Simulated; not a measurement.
Li$_{3}$N:
```xyz
4
Lattice="3.5949 0.0000 0.0000 -1.7974 3.1132 0.0000 0.0000 0.0000 3.8400" Properties=species:S:1:pos:R:3 pbc="T T T"
Li     0.0000     0.0000     1.9200
Li     0.0000     2.0755     0.0000
Li     1.7974     1.0377     0.0000
N      0.0000     0.0000     0.0000
```

Relaxed with HSE06. Special points in fractions of this cell's reciprocal vectors: Γ (0.000, 0.000, 0.000); M (0.500, 0.000, 0.000); K (0.333, 0.333, 0.000); A (0.000, 0.000, 0.500); L (0.500, 0.000, 0.500); H (0.333, 0.333, 0.500).

Question: List the band energies nearest the valence-band maximum at these points for HSE06 (plane waves, PAW).

Answer: In eV from the valence-band maximum; about four levels below and three above (degenerate sets whole), none deeper than 8.9 eV; points with the same levels are listed once.

```json
[
 {"k": "Γ", "below": "-1.70 -0.23 -0.23", "above": "2.04 8.76 8.76"},
 {"k": "M", "below": "-2.57 -1.36 -0.79", "above": "5.74 5.95 8.35"},
 {"k": "K", "below": "-2.18 -2.18 -0.67", "above": "6.56 6.56 8.86"},
 {"k": "A", "below": "-2.92 0.00 0.00", "above": "5.31 8.31 9.65 9.65"},
 {"k": "L", "below": "-1.60 -1.04 -0.70", "above": "2.09 7.32 9.25"},
 {"k": "H", "below": "-1.46 -1.46 -0.36", "above": "3.44 3.44 11.07"}
]
```

Space group P6/mmm. Symmetry was held in the HSE06 relaxation. The hybrid was solved on a coarse mesh, the path and, where they were found, the r²SCAN edge points; its band edges are the extreme levels among these.

Potentials: the later of the program's two PAW sets.
